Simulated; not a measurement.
## Two states of NiCl₂

```
Ni Cl
1.0
     5.70951    0.00000    0.00000
     0.00000    5.70951    0.00000
     0.00000    0.00000    3.75316
Ni Cl
2 4
Direct
  0.00000 0.00000 0.00000
  0.50000 0.50000 0.50000
  0.30400 0.30400 0.00000
  0.69600 0.69600 0.00000
  0.80400 0.19600 0.50000
  0.19600 0.80400 0.50000
```

Single point with LDA, with U_eff = 3.8 eV on Ni d (all-electron-ortho-atomic projectors). Cutoff 420 eV, PAW datasets, 4×4×6 Γ-centred k mesh, fermi-dirac filling (width 0.1 eV).

State A: Ni1 up, Ni2 down (collinear spin). State B: Ni1 up, Ni2 up (collinear spin).

Which state is lower, and how do they differ?

State A is lower by 28.0 meV an atom at zero smearing.

```csv
state,free energy (meV/atom),largest moment in a small sphere (μB),net moment (μB/cell),gap on mesh (eV),pressure (GPa),largest force (eV/Å)
A,0.0,1.52,0.00,1.30,-8.6,0.21
B,27.8,1.59,4.00,0.90,-7.9,0.20
```

Origin: a known structure type with other elements, at an estimated volume, so it need not be a known compound. Caveats: gaps of Fe, Co and Ni magnets come out low on these datasets.

Cost: of two timed runs behind this (inputs of 6 atoms), the shorter took 46 s of wall time and the longer 66 s, on one thread (processor not recorded). The program was a development build.
